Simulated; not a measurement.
Cu₃Au (Cu3Au type)

```
CELL_PARAMETERS angstrom
      3.78050     0.00000     0.00000
      0.00000     3.78050     0.00000
      0.00000     0.00000     3.78050
ATOMIC_POSITIONS crystal
  Cu 0.00000 0.50000 0.50000
  Cu 0.50000 0.50000 0.00000
  Cu 0.50000 0.00000 0.50000
  Au 0.00000 0.00000 0.00000
```

Computed with PBE (plane waves to 420 eV, PAW, scalar-relativistic). DFPT wavenumbers on a 12×12×12 k mesh, in cm⁻¹ and rounded to 5; i marks imaginary ones, q is in fractions of the reciprocal vectors of the cell shown, and the three acoustic modes at Γ are left out. Cu3Au is run without spin polarisation. Cu3Au was relaxed with its symmetry unable to fall. Spin-orbit coupling is left out, though Au is heavy.

Task: Does any mode at Γ, X = (0.5, 0.0, 0.0), M = (0.5, 0.5, 0.0), R = (0.5, 0.5, 0.5) come out imaginary?

Result: No imaginary mode at these points (lowest 65 cm⁻¹ at R = (0.5, 0.5, 0.5)); other wave vectors were not tested.

Task: Predict the phonon wavenumbers at Γ, X = (0.5, 0.0, 0.0), M = (0.5, 0.5, 0.0), R = (0.5, 0.5, 0.5).

Result: 
```csv
q,wavenumbers (cm⁻¹)
Γ,"115 (×3), 165 (×3), 205 (×3)"
"X = (0.5, 0.0, 0.0)","75 (×2), 105 (×2), 105, 130, 165, 175 (×2), 180, 180 (×2)"
"M = (0.5, 0.5, 0.0)","80 (×2), 80, 100, 115, 140, 150, 165 (×2), 190 (×2), 200"
"R = (0.5, 0.5, 0.5)","65 (×3), 80 (×2), 135 (×3), 170, 215 (×3)"
```
